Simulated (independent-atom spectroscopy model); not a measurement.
Calculated: angle-resolved photoelectron peak ratio of a uniform film on a substrate, with effective attenuation lengths from TPP-2M inelastic mean free paths (nominal band gaps) corrected for elastic scattering by the single-scattering albedo, Dirac-Hartree-Slater cross sections, magic-angle geometry in the dipole approximation. Angles are from the surface normal. Film Sc (2.67 g/cm³) on GaN (6.15 g/cm³), photon energy 5414.7 eV, peaks Sc 1s (film) and Ga 2s (substrate).

Attenuation lengths: 2.15 nm for the film peak in the film, 7.93 nm for the substrate peak in the film and 5.36 nm in the substrate.

Q: The model is R = R∞·[1 − exp(−d/(L_f cos θ))]/exp(−d/(L_s cos θ)), with L_f and L_s the lengths of the film and substrate peaks in the film, and R∞ = 1.516 the ratio of the two bulk signals. How thick is the film?

```
emission angle (°)  film/substrate ratio
                 0                  2.16
                10                  2.19
                20                  2.28
                30                  2.45
                40                  2.73
                45                  2.94
                50                  3.22
                55                  3.60
```

A: d = 4.1 nm. At normal emission 1 − exp(−d/L_f) = 0.851 and exp(−d/L_s) = 0.596, which gives R ≈ 2.16.
